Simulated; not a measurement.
## A decomposition energy, worked out: Ba3Zn2H3

The calculation used DFT PBE, scalar-relativistic, plane waves, PAW. Settings: cutoff 420 eV, Γ-centred meshes spaced at most about 0.3 Å⁻¹, and about 0.25 Å⁻¹ or finer for metals (2π included), Gaussian smearing. No spin polarisation.

The zero of energy is the elements' standard structures at the same level (H₂ as a molecule); no fitted shifts are applied.

These are static total energies at zero pressure. With hydrogen, zero-point motion can shift formation energies by some tens of meV/atom.

A trial structure of Ba3Zn2H3 (reached from: random cell; relaxed: space group Pm-3m (No. 221), a = 6.152 Å) has a formation energy of 0.057 eV/atom. At its composition the lowest mixture among the elements and 6 reference phases computed alike (others may be missing) consists of these:

| phase | source | ΔE_f (eV/atom) |
| --- | --- | --- |
| BaH2 (Pnma) | Materials Project | -0.511 |
| BaZn (Pm-3m) | Materials Project | -0.181 |
| BaZn2 (C2/c) | Materials Project | -0.206 |

Task: Write the balanced decomposition and find its energy per atom, per formula unit and per mole of formula units.

Result: Balancing Ba, Zn and H gives 2 Ba3Zn2H3 → 3 BaH2 + 2 BaZn + BaZn2. The left side holds 16 atoms, and the products take 9/16 (BaH2), 4/16 (BaZn) and 3/16 (BaZn2) of them. The mixture therefore lies at 9/16 × (-0.511) + 4/16 × (-0.181) + 3/16 × (-0.206) = -0.371 eV/atom. The reaction energy is -0.371 − (0.057) = -0.428 eV/atom. Times 8 atoms that is -3.424 eV per Ba3Zn2H3, and times 96.485 it is -330 kJ per mole of Ba3Zn2H3. Decomposition is downhill, so the trial structure is unstable against this mixture.
